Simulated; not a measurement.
Input and command of a calculation (plane waves; scalar-relativistic PAW potentials unless the input names others):

```yaml
crystal:
  lattice:
    - [7.9023830551, 0.0, 0.0]
    - [0.0, 7.9023830551, 0.0]
    - [0.0, 0.0, 3.8776879127]
  atoms:
    - { symbol: Se, position: [0.0, 0.0, 0.0] }
    - { symbol: Se, position: [0.5, 0.5, 0.5] }
    - { symbol: I, position: [0.3175629193, 0.3175629193, 0.0] }
    - { symbol: I, position: [0.6824370807, 0.6824370807, 0.0] }
    - { symbol: I, position: [0.1824370807, 0.8175629193, 0.5] }
    - { symbol: I, position: [0.8175629193, 0.1824370807, 0.5] }
basis:
  ecutwfc: 420
kpoints:
  mp_grid: { grid: [4, 4, 8] }
hamiltonian:
  xc: pbe
  dispersion: d3bj
  hubbard: { sites: [{ species: Se, l: f, u_eff: 4.0 }] }
scf:
  occupations: { method: gaussian, width: 0.02 }
  max_iter: 60
output:
  forces: true
  eigenvalues: true
  stress: true
```

```bash
dft run input.yaml --threads 4 --pin off --max-ram 9216MiB --backend cpu --events-out ev --progress --plain --runs-dir out
```

What will the program do with this input?

The program refuses it, because of a U on a shell that isn't there (hamiltonian.hubbard: not typed → {"sites": [{"species": "Se", "l": "f", "u_eff": 4.0}]}). Without that key it is accepted.

Abridged log:
```
Error: inconsistent input (hamiltonian.hubbard.sites[].l, hamiltonian.hubbard.sites[].shell): the file of Se doesn't list 4f, and it can't be added: PBE doesn't bind the shell 4f of the free atom, whose level lies at +1.12 eV. Type an atom or ion with it (hamiltonian.pseudopotentials.projection_atoms), take another file or name another shell
```